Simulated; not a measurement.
Mo2N:
```
Mo2N
1.0
   -2.12705     2.12705     3.96387
    2.12705    -2.12705     3.96387
    2.12705     2.12705    -3.96387
Mo N
4 2
Direct
  0.98644   0.48644   0.50000
  0.23644   0.23644   0.00000
  0.76356   0.76356   0.00000
  0.51356   0.01356   0.50000
  0.25000   0.75000   0.50000
  0.50000   0.50000   0.00000
```

Relaxed with r²SCAN. Special points in fractions of this cell's reciprocal vectors: Γ (0.000, 0.000, 0.000); X (0.000, 0.000, 0.500); P (0.250, 0.250, 0.250); N (0.000, 0.500, 0.000); M (0.500, 0.500, -0.500); S (0.322, 0.678, -0.322); S0 (-0.322, 0.322, 0.322); R (-0.144, 0.144, 0.500); G (0.500, 0.500, -0.144).

Q: List the band energies nearest the Fermi level at these points for r²SCAN in a plane-wave PAW code.

A: In eV from the Fermi level; about four levels below and three above (degenerate sets whole), none deeper than 8.9 eV; points with the same levels are listed once.

| k | below | above |
|---|---|---|
| Γ | -1.06 -1.06 -0.56 -0.56 -0.41 | 0.48 1.87 2.31 |
| X | -1.98 -1.98 -1.90 -1.90 | 0.04 0.04 1.54 1.54 |
| P | -1.47 -1.47 -1.42 -1.42 | 0.74 0.74 0.97 0.97 |
| N | -2.06 -0.66 -0.34 -0.02 | 0.28 1.13 1.22 |
| M | -3.78 -3.78 -0.25 -0.25 | 0.02 0.02 0.61 0.61 |
| S | -1.54 -1.40 -0.41 -0.26 | 1.02 1.28 1.32 |
| R | -2.69 -2.69 -1.92 -1.92 | 0.45 0.45 1.08 1.08 |

Space group I4_1/amd (anti-anatase). The workflow started from a Materials Project entry (that database holds measured and hypothetical structures alike); the Crystallography Open Database files this formula in space group No. 141, but the cells were not matched. Whether it is the stable phase at ambient conditions was not checked. Symmetry was held in the r²SCAN relaxation; whether a distortion lowers the energy is not shown. The run is not spin-polarised. Scalar-relativistic: spin–orbit coupling is off unless named, which matters more the heavier the elements.

Potentials: the later of the program's two PAW sets.
